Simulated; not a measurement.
Given:

NbO:
```cif
data_Nb3O3
_chemical_formula_sum 'Nb3 O3'
_space_group_name_H-M_alt 'P 1'
_space_group_IT_number 1
_cell_length_a 4.21738
_cell_length_b 4.21738
_cell_length_c 4.21738
_cell_angle_alpha 90.000
_cell_angle_beta 90.000
_cell_angle_gamma 90.000
loop_
_space_group_symop_operation_xyz
  'x, y, z'
loop_
_atom_site_label
_atom_site_type_symbol
_atom_site_fract_x
_atom_site_fract_y
_atom_site_fract_z
_atom_site_occupancy
Nb1 Nb 0.50000 0.00000 0.50000 1
Nb2 Nb 0.00000 0.50000 0.50000 1
Nb3 Nb 0.50000 0.50000 0.00000 1
O1 O 0.00000 0.50000 0.00000 1
O2 O 0.50000 0.00000 0.00000 1
O3 O 0.00000 0.00000 0.50000 1
```

This is the r²SCAN-relaxed structure.

All from r²SCAN (plane waves, PAW), unless another level is named. Estimate the electronic character.

metallic (no gap).

Predict the density of states at the Fermi level.

0.36 states/eV per atom (mean over ±0.08 eV).

What about the formation energy from the elements (no fitted shifts)?

-2.19 eV/atom.

Space group Pm-3m. The first step of the workflow began from a Materials Project structure, measured or hypothetical; the Crystallography Open Database files this formula in space group No. 221, but the cells were not matched. Its standing as an ambient phase is unchecked. The r²SCAN relaxation kept the symmetry of its start; whether a distortion lowers the energy is not shown. No spin polarisation was allowed. With an odd number of electrons in the cell and no spin polarisation, the count alone makes it a metal. The references are the lowest solids computed at this level, not always the standard phases (solids in place of the gases). Spin–orbit coupling is left out wherever it is not named.

Potentials: the earlier of the program's two PAW sets.
